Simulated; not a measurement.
# FrI (zincblende structure): what the numbers say

Level of theory: DFT, PBE, scalar-relativistic, no spin polarisation; plane waves to 600 eV with PAW datasets, 8×8×8 k-mesh, Gaussian smearing of 0.05 eV; PAW files: the program's generated set soft_2.

The structure was built from a prototype; whether the compound forms in it isn't claimed.

The relaxed structure (symmetry read at 0.01 Å). It takes space group F-43m (No. 216, cubic). The conventional cell has a = 8.904 Å, b = 8.904 Å, c = 8.904 Å, α = 90.00°, β = 90.00°, γ = 90.00°. Fr (site symmetry -43m) is surrounded by 4 I at 3.86 Å. Around I (site symmetry -43m) lie 4 Fr at 3.86 Å. (Shells end 15 % past the nearest neighbour.)

Results at this level of theory:

| Quantity | Value |
| --- | --- |
| Volume | 88.23 Å³/atom |
| Band gap | 3.42 eV |
| Smallest direct gap | 3.59 eV |
| Bader charges | Fr 0.82; I -0.82 e |
| Formation energy from the elements (0 K, uncorrected) | -1.42 eV/atom |
| Bulk modulus (Birch–Murnaghan) | 5.3 GPa |
| Pressure derivative B0′ | 4.9 |
| Shear modulus (Hill) | 0.5 GPa |
| Young's modulus | 1.6 GPa |
| Poisson's ratio | 0.45 |
| Elastically stable | barely (least eigenvalue 0.4 GPa), so the shear moduli are uncertain |

Problem. Should it be a metal or an insulator?

Solution. Formal charges Fr⁺, I⁻ balance and leave closed shells on every ion, so a band insulator is expected, and the gap is 3.42 eV.

Problem. What kind of gap is it?

Solution. It is indirect: 3.42 eV, against 3.59 eV for the smallest direct gap. Within 0.6 eV of the edges the projected states are 96 % I 5p at the top of the valence band and 90 % Fr 7s at the bottom of the conduction band. Crossing the gap moves an electron from the anion's filled p shell to the metal's empty orbitals, as in ionic insulators.

Problem. How ionic is it?

Solution. Bader charges against formal ones: Fr +0.82 (+1), I −0.82 (−1). The cations give up 82 % of the formal charge; Bader charges stay under formal ones because the anions' density reaches into the cations' basins, though a share this high marks a strongly ionic bond.

Problem. How stiff is it, in energy terms?

Solution. B0·V0 = 5.3 GPa × 88.25 Å³ = 2.92 eV/atom sets the scale: near the minimum ΔE ≈ ½ B0 V0 x², with x = V/V0 − 1, and a pressure of 0.05 GPa squeezes the volume by about 1 %. At the ends of the curve: x = −5.5 % predicts 4.4 meV/atom and the run gives 5.0; x = +10.0 % predicts 14.6 meV/atom and the run gives 12.1. The curve is steeper than the parabola on the compressed side and flatter on the expanded side: the bulk modulus rises with pressure.

Problem. Which Debye temperature follows from the elastic moduli?

Solution. K = 5.3 GPa and G = 0.5 GPa (Hill). With a density of 3.293 g/cm³ (mean mass 175.0 u, 88.23 Å³/atom), K = 5.31 and G = 0.54 GPa from the unrounded constants, v_l = √((K + 4G/3)/ρ) = 1350 m/s and v_t = √(G/ρ) = 410 m/s. The mean [(1/v_l³ + 2/v_t³)/3]^(−1/3) is 460 m/s, and θ_D = (ħ/k_B)(6π²/V)^(1/3) v_m ≈ 31 K, with V the volume an atom.

Semilocal functionals underestimate band gaps, commonly by a third or more. Spin–orbit coupling, which matters for such heavy elements, is left out.

Wall time of the runs with 2 atoms in the input, where recorded: PBE single point (8 runs), 12 to 89 s each; PBE elastic-constant run, 5.3 min. They ran on 2 threads (processor not recorded). The times give a sense of scale, and aren't a controlled comparison. The program was a development build.
